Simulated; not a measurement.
AlN (wurtzite, P6_3mc) at seven volumes, HSE06 (plane waves, PAW), shape and atoms relaxed at each. One row is withheld.

```tsv
V (Å³/atom)	P (GPa)	gap on the k-mesh (eV)
9.439	23.77	6.48
9.750	14.68	6.19
10.061	6.79	5.90
10.373	-0.03	5.62
10.684	-5.95	5.34
10.995	?	?
11.306	-15.52	4.83
```

Task: Fit the shown pressures and predict the withheld one.

Result: P = (3/2)B₀(x^(7/2) − x^(5/2))[1 + (3/4)(B′ − 4)(x − 1)] with x = (V₀/V)^(2/3). Least squares on the six rows gives V₀ = 10.371 Å³/atom, B₀ = 212 GPa, B′ = 3.76. At V = 10.995, x = 0.9618 and P = -11.10 GPa. The run itself gave -11.08 GPa.

Task: Do the same for the gap.

Result: A parabola in y = ln(V/V₀) gives E_g = 5.62 + (-9.2)y + (0)y² eV; at y = 0.0584 that is 5.08 eV. The run gave 5.08 eV.

Symmetry was held in the HSE06 relaxation.

Potentials: the later of the program's two PAW sets.
